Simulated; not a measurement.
Ca (simple cubic, Pm-3m) at seven volumes, PBEsol in a plane-wave PAW code, scaled uniformly. One row is withheld.

```csv
V (Å³/atom),P (GPa)
37.319,1.30
38.549,0.82
39.779,?
41.010,0.00
42.240,-0.33
43.470,-0.61
44.700,-0.86
```

**Question.** Fit the shown pressures and predict the withheld one.

**Answer.** P = (3/2)B₀(x^(7/2) − x^(5/2))[1 + (3/4)(B′ − 4)(x − 1)] with x = (V₀/V)^(2/3). Least squares on the six rows gives V₀ = 41.021 Å³/atom, B₀ = 11.7 GPa, B′ = 3.53. At V = 39.779, x = 1.0207 and P = 0.38 GPa. The run itself gave 0.39 GPa.

This is a known high-pressure phase of the composition, computed here at zero pressure and temperature. The cell was relaxed with PBEsol under the symmetry of its start. At this level the phase is mechanically unstable.

Potentials: the earlier of the program's two PAW sets. The files were generated under PBE; for other functionals the program regenerates the frozen cores, and for LDA and PBEsol the local potential too.
